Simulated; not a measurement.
Space group Pm-3m (No. 221); a = 2.6141 Å, b = 2.6141 Å, c = 2.6141 Å, α = 90.00°, β = 90.00°, γ = 90.00°

| atom | site | symmetry | x | y | z |
|---|---|---|---|---|---|
| Pd | 1a | m-3m | 0.0000 | 0.0000 | 0.0000 |

Task: List the spots of the zero-order Laue zone for the beam along [211].

Result: one of each Friedel pair, out to 0.86 1/Å (kinematic intensities, thin crystal, no double diffraction; above 0.5 % of the strongest):

```
hkl      g (1/Å)  d (Å)  I (%)
-------  -------  -----  -----
0 1 -1     0.541  1.848    100
1 -1 -1    0.663  1.509     69
1 0 -2     0.855  1.169     39
1 -2 0     0.855  1.169     39
```

The structure was relaxed: PBE, not spin-polarised, no dispersion term. These elements were put into this structure type; it need not be a real phase. Analysis: spglib and pymatgen, 0.01 Å.
